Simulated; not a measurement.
**KLi$_{2}$TeO$_{6}$ in the program, settings compared**

Run with:

```bash
dft run input.yaml --threads 1 --pin off --max-ram 2560MiB --backend cpu --events-out ev --progress --plain --runs-dir out
```

The input file (plane waves):

```yaml
crystal:
  lattice:
    - [2.742428, 4.750023, 0.0]
    - [-2.742428, 4.750023, 0.0]
    - [-2.742428, 1.583337, 4.895075]
  atoms:
    - { symbol: Li, position: [0.286, 0.428, 0.858] }
    - { symbol: Li, position: [0.765, 0.47, 0.295] }
    - { symbol: K, position: [0.0002, 0.9996, 0.0006] }
    - { symbol: Te, position: [0.4942, 0.0116, 0.4826] }
    - { symbol: O, position: [0.127, 0.162, 0.213] }
    - { symbol: O, position: [0.711, 0.914, 0.213] }
    - { symbol: O, position: [0.375, 0.498, 0.213] }
    - { symbol: O, position: [0.223, 0.16, 0.731] }
    - { symbol: O, position: [0.617, 0.492, 0.731] }
    - { symbol: O, position: [0.891, 0.886, 0.731] }
  symmetry: { tolerance: 0.0003 }
kpoints:
  mp_grid: { grid: [5, 5, 5], shift: [0, 0, 0] }
magnetization:
  spin_polarized: false
scf:
  occupations: { method: fermi_dirac, width: 0.0147 }
hamiltonian:
  pseudopotentials: { kind: paw }
  xc: pbesol
basis:
  ecutwfc: 420
output:
  forces: true
  stress: true
  eigenvalues: true
```

Origin of the cell: a known structure type with other elements, at an estimated volume, so it need not be a known compound.

Output of this run (shortened):

```
Warning: crystal.lattice misses the space group found at crystal.symmetry.tolerance 3.0e-4 in a digit that the deck types, which is why this is a warning: making the lattice exact moves one o […]
Pseudopotentials: kind: paw
Pseudopotential: Li, paw, valence charge 3, recommended cutoff 420 eV (normal), Li.paw
Pseudopotential: K, paw, valence charge 9, recommended cutoff 420 eV (normal), K.paw
Pseudopotential: Te, paw, valence charge 16, recommended cutoff 420 eV (normal), Te.paw
Pseudopotential: O, paw, valence charge 6, recommended cutoff 420 eV (normal), O.paw
Functional definition: PBEsol
  exchange = pbesol_x
  correlation = pbesol_c
Crystal: 10 atoms, lattice volume = 127.532 Å³
Basis set: ecut = 420 eV, 2495 PW (Γ), exchange–correlation on 80×80×80 points (8 copies of the dense FFT grid, shifted against one another)
Bands: 44, of which v1, the nominal top of the filled ones, is band 34 counted from 1 (33 counted from 0)
Symmetry: 3 space group operations
Space group: R3 (ITA 146), of the structure as read, at distance tolerance 1.5e-3 Å
[… 12 lines left out …]
Initial density: superposition of atomic densities (neutral atoms: chi_scale 0, normalization atom), corrected by the library's trained network
Functional: x = pbesol(κ = 0.804, μ = 0.123457), c = pbesol(β = 0.046)
SCF iter   1: F=—  HF=-12177.692514 eV  Δρ=1.65e-2  dr2=2.01e-1  defer=8
SCF iter   2: F=—  HF=-12177.636050 eV  Δρ=1.02e-2  dr2=6.97e-2  defer=111
SCF iter   3: F=—  HF=-12177.633517 eV  Δρ=4.69e-3  dr2=1.57e-2  defer=111
SCF iter   4: F=—  HF=-12177.632969 eV  Δρ=2.92e-3  dr2=1.06e-2  defer=111
SCF iter   5: F=—  HF=-12177.631805 eV  Δρ=1.18e-3  dr2=2.15e-3  defer=111
[… 3 lines left out …]
SCF iter   9: F=—  HF=-12177.631738 eV  Δρ=4.91e-5  dr2=5.23e-6  defer=111
SCF iter  10: F=—  HF=-12177.631737 eV  Δρ=3.30e-5  dr2=1.83e-6  defer=111
SCF iter  11: F=—  HF=-12177.631737 eV  Δρ=2.10e-5  dr2=6.60e-7  defer=111
SCF iter  12: F=—  HF=-12177.631736 eV  Δρ=1.29e-5  dr2=1.38e-7  defer=111
SCF iter  13: F=-12177.631736 eV  HF=-12177.631736 eV  Δρ=4.82e-6  dr2=2.43e-8
SCF 1 converged in 13 iterations: F = -12177.631736 eV  dr2 = 2.43e-8
SCF converged after 13 iterations
Free energy (F): -12177.631736 eV
Harris-Foulkes:  -12177.631736 eV  (|F-HF|=1.64e-8)
Internal energy: -12177.617528 eV  (E = F + TS)
E sigma→0 (E₀):  -12177.624632 eV
Entropy (-TS):   -0.014208 eV (-1.421 meV/atom)
Fermi energy:    3.802439 eV
--- Per-component energies (eV) ---
  E_band       = -654.331335
  E_kinetic    = 1511.928545
  E_local      = -4316.595787  (includes V_loc(G=0)·N_el)
  E_nonlocal   = -67.090409
  E_hartree    = 1855.635079
  E_xc         = -709.143665
  E_vxc        = -848.524065  (∫ρ·V_xc dr)
  E_paw        = -6297.256697  (= ΣΔE_a)
  E_vpaw       = -645.334272  (= ΣTr[D̂ρ^β])
  E_aug_tail   = 0.013588  (compensation charges beyond the density's cutoff)
  E_ewald      = -4155.802611
  E_core_change = 0.694428  (= ΣΔE_core)
  E_smearing   = -0.014208  (= −TS)
  Σ components = -12177.631736   (vs F -12177.631736, Δ=0.00e0)
--- Forces (eV/Å), atoms counted from 1 ---
  atom   1  Li    -0.000000    -0.000000     0.089804
  atom   2  Li    -0.000000    -0.000000     0.131494
[… 3 lines left out …]
  atom   6  O     -2.780099    -2.170044     2.627870
  atom   7  O      3.269362    -1.322616     2.627870
  atom   8  O      3.046763     1.761568    -3.010312
  atom   9  O     -3.048943     1.757792    -3.010312
  atom  10  O      0.002180    -3.519356    -3.010314
  max |Σ_I F_I| component: 1.63e-4 eV/Å
--- Stress (GPa, compression-positive) ---
       -2.639628      -0.000000      -0.000000
        0.000000      -2.639628       0.000001
        0.000000       0.000001      -4.977592
  P = ⅓ Tr σ = -3.4189 GPa (-34.189 kbar)
```

The same input was run again with these changes:

1. `hamiltonian.pseudopotentials` { kind: paw } → { kind: paw, source: jth }
2. `crystal.symmetry` { tolerance: 0.0003 } → { detect: false }
3. `scf.eigensolver.kind` default → davidson; `scf.mixing.preconditioner` default → ldos
4. `basis.ecutwfc` 420 → "500 eV"; `accuracy` default → medium

| run | end | SCF iterations | P (GPa) | max force component (eV/Å) | gap on mesh (eV) | moment (μB) | ΔE(σ→0) (meV/atom) |
| --- | --- | --- | --- | --- | --- | --- | --- |
| base | converged | 13 | -3.42 | 3.519 | – | – | 0 |
| 1 | input refused | 0 | – | – | – | – | – |
| 2 | converged | 13 | -3.42 | 3.519 | – | – | 0.00 |
| 3 | converged | 13 | -3.42 | 3.519 | – | – | 0.00 |
| 4 | converged | 13 | -3.42 | 3.519 | – | – | -3.64 |

Energies are compared only where functional, datasets, charge and starting cell are the same.

Caveats of the base run: no moments, though an odd count or open d shells may carry them; no spin-orbit coupling, though heavy elements are present; the k mesh is coarse if the cell is a metal.

Time of the base run: 12 s of wall time on 1 CPU thread(s) of a shared host, from the program's own first density.
